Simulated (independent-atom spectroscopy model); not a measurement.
X-ray reflectivity of C / W / Si

Model calculation of the specular X-ray reflectivity by Parratt recursion with Névot-Croce roughness and Henke factors; no beam divergence or background; θ is the grazing angle of incidence, not 2θ. Photon energy 10000 eV; layers from the top.

| layer | density (g/cm³) | thickness (nm) | roughness of its top (nm) |
| --- | --- | --- | --- |
| C | 1.99 | 11.4 | 0.81 |
| W | 17.67 | 3.59 | 0.15 |
| Si | 2.33 | substrate | 0.23 |

```
θ (°)  log₁₀ R
  0.1     0.00
 0.15    -0.01
  0.2    -0.05
 0.25    -0.22
  0.3    -0.40
 0.35    -0.46
  0.4    -0.55
 0.45    -0.73
  0.5    -0.93
 0.55    -1.08
  0.6    -1.19
 0.65    -1.34
  0.7    -1.56
 0.75    -1.81
  0.8    -2.05
 0.85    -2.25
  0.9    -2.51
 0.95    -2.91
    1    -3.55
 1.05    -4.78
  1.1    -4.43
 1.15    -3.78
  1.2    -3.42
 1.25    -3.20
  1.3    -3.10
 1.35    -3.07
  1.4    -3.07
 1.45    -3.08
  1.5    -3.11
 1.55    -3.16
  1.6    -3.24
 1.65    -3.36
  1.7    -3.49
 1.75    -3.64
  1.8    -3.83
 1.85    -4.07
  1.9    -4.39
 1.95    -4.84
    2    -5.44
 2.05    -5.39
  2.1    -4.91
 2.15    -4.61
  2.2    -4.42
 2.25    -4.29
  2.3    -4.22
 2.35    -4.17
  2.4    -4.16
 2.45    -4.17
  2.5    -4.20
 2.55    -4.26
```

The reflectivity stays below one half from 0.3° on. Away from its ends the grid shows 2 minima deeper than 0.02 in log₁₀ R, and log₁₀ R is -4.3 at 2.55°.
